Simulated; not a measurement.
An input:

Input:
```yaml
crystal:
  lattice:
    - [3.2702314335, 0.0, 0.0]
    - [0.0, 3.2702314335, 0.0]
    - [0.0, 0.0, 3.2702314335]
  atoms:
    - { symbol: Mg, position: [0.5, 0.5, 0.5] }
    - { symbol: Au, position: [0.0, 0.0, 0.0] }
kpoints:
  mp_grid: { grid: [13, 13, 13] }
  band_path:
    path:
      - [[0.0, 0.0, 0.0], [0.0, 0.5, 0.0], [0.5, 0.5, 0.0], [0.0, 0.0, 0.0], [0.5, 0.5, 0.5], [0.0, 0.5, 0.0]]  # Γ-X-M-Γ-R-X
      - [[0.5, 0.5, 0.5], [0.5, 0.5, 0.0]]  # R-M
    npoints: 18
hamiltonian:
  xc: r2scan
  pseudopotentials: { kind: paw }
scf:
  n_extra_bands: 8
  convergence: { dr2_threshold: 0.0000000001 }
  occupations: { method: gaussian, width: 0.1 }
checkpoint: { write: metal.run }
output:
  forces: true
  stress: true
  eigenvalues: true
  cutoff_correction: 700 eV
  dos:
    e_range: [-15.0, 12.0]
    de: 0.05
    nscf_kmesh: { grid: [19, 19, 19] }
    projected: { site_lists: { cell: [Au, Mg] } }
```

Question: How many symmetry operations and irreducible k-points will the run report?

Answer: 48 operations, 84 of 2197 k-points.

Question: With a cutoff of 500 eV, how many plane waves at Γ?

Answer: 895.

It took about 28 core-seconds (a rough figure) on shared server cores.

Space group Pm-3m (CsCl type). The workflow started from a Materials Project entry (that database holds measured and hypothetical structures alike); the Crystallography Open Database files this formula in space group No. 221, but the cells were not matched. Its standing as an ambient phase is unchecked. The r²SCAN relaxation kept the symmetry of its start; whether a distortion lowers the energy is not shown. Scalar-relativistic: spin–orbit coupling is off unless named, which matters more the heavier the elements.

Potentials: the later of the program's two PAW sets.

The program is a plane-wave DFT code.
